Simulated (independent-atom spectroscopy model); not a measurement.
Model calculation of the angle-resolved photoelectron peak ratio of a uniform film on a substrate, with effective attenuation lengths from TPP-2M inelastic mean free paths (nominal band gaps) corrected for elastic scattering by the single-scattering albedo, Dirac-Hartree-Slater cross sections, magic-angle geometry in the dipole approximation. Angles are from the surface normal. Film Nb (8.1 g/cm³) on Si (2.33 g/cm³), photon energy 1486.7 eV, peaks Nb 3p3/2 (film) and Si 2s (substrate).

Attenuation lengths: 1.62 nm for the film peak in the film, 1.88 nm for the substrate peak in the film and 2.75 nm in the substrate.

Task: The model is R = R∞·[1 − exp(−d/(L_f cos θ))]/exp(−d/(L_s cos θ)), with L_f and L_s the lengths of the film and substrate peaks in the film, and R∞ = 3.614 the ratio of the two bulk signals. How thick is the film?

| emission angle (°) | film/substrate ratio |
| --- | --- |
| 0 | 2.59 |
| 10 | 2.64 |
| 20 | 2.80 |
| 30 | 3.10 |
| 40 | 3.63 |
| 45 | 4.04 |
| 50 | 4.61 |
| 55 | 5.41 |

Result: d = 0.93 nm. At normal emission 1 − exp(−d/L_f) = 0.436 and exp(−d/L_s) = 0.610, which gives R ≈ 2.59.
